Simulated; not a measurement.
Here is the system:

BaO2:
```cif
data_Ba2O4
_chemical_formula_sum 'Ba2 O4'
_space_group_name_H-M_alt 'I4/mmm'
_space_group_IT_number 139
_space_group_name_Hall '-I 4 2'
_cell_length_a 3.83536
_cell_length_b 3.83536
_cell_length_c 6.92337
_cell_angle_alpha 90.000
_cell_angle_beta 90.000
_cell_angle_gamma 90.000
loop_
_atom_site_label
_atom_site_type_symbol
_atom_site_symmetry_multiplicity
_atom_site_Wyckoff_symbol
_atom_site_fract_x
_atom_site_fract_y
_atom_site_fract_z
_atom_site_occupancy
Ba1 Ba 2 a 0.00000 0.00000 0.00000 1
O1 O 4 e 0.00000 0.00000 0.39227 1
```
(The calculation used a cell of 3 atoms; values per cell refer to that cell.)

This is the PBE-relaxed structure.

### Question
All from DFT-PBE with PAW potentials, unless another level is named. Estimate the formation energy from the elements (no fitted shifts).

### Answer
-1.87 eV/atom.

### Question
Next, the band gap?

### Answer
2.31 eV (direct).

### Question
And the valence-band maximum?

### Answer
at M.

The workflow started from a Materials Project entry (that database holds measured and hypothetical structures alike); the Crystallography Open Database files this formula in space group No. 139, but the cells were not matched. Whether it is the stable phase at ambient conditions was not checked. The PBE relaxation kept the symmetry of its start; its stability against distortions is not shown here. The references are the lowest solids computed at this level, not always the standard phases (solids in place of the gases). Spin–orbit coupling is left out wherever it is not named.

Potentials: the later of the program's two PAW sets.
